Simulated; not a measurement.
**Cu5Ni and its competing phases**

Theory: DFT PBE, scalar-relativistic, plane waves, PAW. Settings: cutoff 420 eV, Γ-centred meshes spaced at most about 0.3 Å⁻¹, and about 0.25 Å⁻¹ or finer for metals (2π included), Gaussian smearing. No spin polarisation.

Energies over the elements count from the elements' standard structures at the same level, with no fitted energy shifts.

These are static total energies at zero pressure. The k mesh leaves some 4 meV/atom of noise in the energy of each metallic cell. Spin polarisation was left out, though Ni can carry moments; a magnetic state may lie lower.

The competitors are the elements and 3 reference phases of this chemical system (from databases or known types: Cu3Ni, CuNi, CuNi3), relaxed at the same level; other known phases may be missing.

The candidate was reached from: Cu and Ni ordered on hcp sites.

```
Cu Ni
1.0
     4.40945    0.00000    0.00000
    -2.20473    3.81870    0.00000
     0.00000    0.00000    4.18697
Cu Ni
5 1
Direct
  0.32960 0.32960 0.00000
  0.00000 0.67041 0.00000
  0.67041 0.00000 0.00000
  0.66667 0.33333 0.50000
  0.33333 0.66667 0.50000
  0.00000 0.00000 0.50000
```

Question: Is it stable, and against what?

Answer: Not stable. Its formation energy is 0.016 eV/atom. The lowest competing mixture at this composition is this:

```tsv
phase	space group	source	share of atoms	ΔE_f (eV/atom)
Cu	-	element	0.8333	-0.0004
Ni	-	element	0.1667	-0.0004
```

The lowest database cells of Cu (-0.0004) and Ni (-0.0004) lie slightly below the reference, hence the non-zero entries.

The mixture lies at 0.000 eV/atom, and the candidate lies 16 meV/atom above it (17 meV/atom from unrounded values). The candidate matches no cell in the subsets of the Crystallography Open Database and the Materials Project at hand. That margin is within the range where metastable phases are often made. Checks: no imaginary mode on a 2×2×2 q mesh.
